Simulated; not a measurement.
Te:
```xyz
3
Lattice="4.2308 0.0000 0.0000 0.0000 5.6867 0.0000 0.0000 0.0000 30.0000" Properties=species:S:1:pos:R:3 pbc="T T F"
Te     0.0000     0.0000    15.0000
Te     2.1154     1.9181    16.0297
Te     2.1154     3.7686    13.9703
```
The layer is periodic in x and y and isolated along z.

Relaxed with PBE. Special points in fractions of this cell's reciprocal vectors: Γ (0.000, 0.000, 0.000); X (0.500, 0.000, 0.000); S (0.500, 0.500, 0.000); Y (0.000, 0.500, 0.000).

**Question.** List the band energies nearest the valence-band maximum at these points for PBE (plane waves, PAW).

**Answer.** In eV from the valence-band maximum; about four levels below and three above (degenerate sets whole), none deeper than 8.9 eV; points with the same levels are listed once.

```json
[
 {"k": "Γ", "below": "-2.90 -1.56 -0.39 0.00", "above": "1.39 1.42 2.16"},
 {"k": "X", "below": "-2.42 -2.17 -1.91 -1.05", "above": "1.51 2.23 2.88"},
 {"k": "S", "below": "-3.17 -1.13 -0.74 -0.37", "above": "1.59 1.84 2.42"},
 {"k": "Y", "below": "-2.17 -1.61 -1.37 -0.57", "above": "1.31 1.55 2.29"}
]
```

Space group P2/m (β-tellurene-type). The layer was typed in or built on a layer type; whether it exists free-standing was not checked. The PBE relaxation kept the symmetry of its start; its stability against distortions is not shown here. Scalar-relativistic: spin–orbit coupling is off unless named, which matters more the heavier the elements.

Potentials: the later of the program's two PAW sets.
